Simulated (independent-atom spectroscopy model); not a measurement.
# Angle-resolved photoemission from 5 nm WSe₂ on SiC

Model calculation of the angle-resolved photoelectron peak ratio of a uniform film on a substrate, with effective attenuation lengths from TPP-2M inelastic mean free paths (nominal band gaps) corrected for elastic scattering by the single-scattering albedo, Dirac-Hartree-Slater cross sections, magic-angle geometry in the dipole approximation. Angles are from the surface normal. Film WSe₂ (8.2 g/cm³) on SiC (3.21 g/cm³), photon energy 1486.7 eV, peaks W 4d5/2 (film) and C 1s (substrate).

Attenuation lengths: 1.81 nm for the film peak in the film, 1.76 nm for the substrate peak in the film and 2.32 nm in the substrate.

The ratio is R = R∞·[1 − exp(−d/(L_f cos θ))]/exp(−d/(L_s cos θ)), with L_f and L_s the first two lengths and R∞ = 2.279 the ratio of the bulk signals, which holds the third.

| emission angle (°) | film/substrate ratio |
| --- | --- |
| 0 | 36.3 |
| 10 | 38.0 |
| 20 | 44.0 |
| 30 | 57.6 |
| 40 | 89.5 |
| 45 | 123 |
| 50 | 184 |
